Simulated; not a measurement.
Task: Monolayer W$_{2}$CH$_{2}$O$_{2}$ (M2XT2 MXene (hcp sites)-type, P-3m1 in the vacuum cell, 7 atoms) is relaxed with plane-wave PAW PBE. What in-plane lattice and thickness result?

Result: a = 2.972 Å; 7.40 Å between the outermost nuclei.

Electronic character: metallic. Work function: 2.53 eV. Gap with spin–orbit coupling: none. Highest zone-centre frequency: 3328 cm^-1. Dynamical stability at Γ: no clearly imaginary mode.

The layer was typed in or built on a layer type; whether it exists free-standing was not checked. The cell was relaxed with PBE under the symmetry of its start. The run is not spin-polarised. No Hubbard U is applied. As this level gives no gap, phonon frequencies hold no LO–TO term and depend on the k-mesh and smearing (Fermi–Dirac, 0.1 eV here). Spin–orbit coupling is left out wherever it is not named.

Potentials: the later of the program's two PAW sets.
